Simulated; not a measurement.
The cell below belongs to a search over invented structures; it isn't taken from experiment.

Input and command of a plane-wave DFT calculation:

```yaml
crystal:
  lattice:
    - [3.0899090619, -0.0054520085, 0.0077819564]
    - [-0.0054520085, 3.11737444, -0.0176054149]
    - [0.0155639128, -0.0352108298, 6.1174194836]
  atoms:
    - { symbol: Zn, position: [0.5253345625, 0.4943312821, 0.2596324442] }
    - { symbol: Zn, position: [0.5128097233, 0.5191986341, 0.739458185] }
    - { symbol: Pt, position: [0.0032038691, 0.0111814439, -0.0014320229] }
    - { symbol: Pt, position: [-0.0413481549, -0.0247113601, 0.5023413937] }
basis:
  ecutwfc: 420
kpoints:
  mp_grid: { grid: [8, 8, 4] }
hamiltonian:
  xc: pbe
scf:
  occupations: { method: gaussian, width: 0.2 }
  lower_state_search: "off"
output:
  forces: true
  stress: true
  eigenvalues: true
relax:
  adjacent_minimum: "off"
  f_tol: 0.025
  max_steps: 60
  cell: { stress_tol: 0.25 }
```

```bash
dft run input.yaml --threads 1 --pin off --max-ram 2560MiB --backend cpu --events-out ev --progress --plain --runs-dir out
```

Processor: Intel(R) Xeon(R) Processor @ 2.70GHz, 1 thread, on a host shared with other jobs.

Task: How long does it run, and how much memory does it take?

Result: About 4.3 min, peak memory 0.51 GiB. It solves 36 bands at 132 k points (after reduction by symmetry) with about 1157 plane waves (on the last cell), in 68 SCF iterations over 10 ionic steps.
